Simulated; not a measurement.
A starting guess for C:

```xyz
2
Lattice="0.0000 1.7750 1.7750 1.7750 0.0000 1.7750 1.7750 1.7750 0.0000" Properties=species:S:1:pos:R:3 pbc="T T T"
C      2.6625     2.6625     2.6625
C      1.7750     1.7750     1.7750
```

Q: What pressure does the unnamed program at the r²SCAN+D4 level (PAW) find here?

A: 1.8 GPa.

Q: Cell and atoms are relaxed under the start's symmetry. What changes?

A: The volume grows by 0.4 % and the energy changes by 0 meV/atom; space group Fd-3m. Structure at the end of this first relaxation, on an 11×11×11 k-mesh:
```xyz
2
Lattice="0.0000 1.7773 1.7773 1.7773 0.0000 1.7773 1.7773 1.7773 0.0000" Properties=species:S:1:pos:R:3 pbc="T T T"
C      2.6660     2.6660     2.6660
C      1.7773     1.7773     1.7773
```

Symmetry was held in the r²SCAN+D4 relaxation.

Potentials: the later of the program's two PAW sets.
